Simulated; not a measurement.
BIr (CsCl type), relaxed and computed with several functionals (plane waves, PAW).

| functional | a (Å) | ΔH_f (eV/atom) | B₀ by P(V) fit (GPa) |
|---|---|---|---|
| r²SCAN | 2.723 | 0.18 | 362 |
| PBE | 2.736 | 0.15 | 342 |
| PBEsol | 2.714 | 0.09 | 368 |

Constructed cells (a structure type filled with these elements, in neither database checked): BIr, CsCl type. The CsCl-type cell is unstable with r²SCAN (its shear constant C₄₄ is negative, about -28 GPa) and with PBEsol. No stability result is given for PBE, which doesn't mean that the cell is stable there. All cells were relaxed under the symmetry of their starts (and spin orders); stability against distortions was not tested throughout. Named crystals with no word on spin ran without spin polarisation. Scalar-relativistic: spin–orbit coupling is off unless named, which matters more the heavier the elements.

Potentials: the earlier of the program's two PAW sets. The files were generated under PBE; for other functionals the program regenerates the frozen cores, and for LDA and PBEsol the local potential too.

The program is a plane-wave DFT code.

Formation energies count from the lowest solids of the elements computed at the same level, not from gases.
